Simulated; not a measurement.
Y$_{2}$NO$_{2}$:
```xyz
5
Lattice="3.5582 0.0000 0.0000 -1.7791 3.0815 0.0000 0.0000 0.0000 35.0000" Properties=species:S:1:pos:R:3 pbc="T T F"
O      0.0000     2.0543    15.2852
Y      1.7791     1.0272    16.0058
N      0.0000     0.0000    17.5000
Y      0.0000     2.0543    18.9942
O      1.7791     1.0272    19.7148
```
The run is spin-polarised, with the ferromagnetic order set.
The layer is periodic in x and y and isolated along z.

Relaxed with r²SCAN+D4.

All from r²SCAN+D4 (plane waves, PAW), unless another level is named. Give the net moment.

0.20 μB per atom.

Space group P-3m1 (M2XT2 MXene (fcc sites)-type). The layer was typed in or built on a layer type; whether it exists free-standing was not checked. The cell was relaxed with r²SCAN+D4 under the symmetry of its start; whether a distortion lowers the energy is not shown. Spin order of the final state: ferromagnetic, which is not the ground state: on coarse meshes, a striped antiferromagnetic order in a doubled cell came out slightly lower in energy. Other orbital occupations within this spin state were not tried. No Hubbard U is applied.

Potentials: the later of the program's two PAW sets.
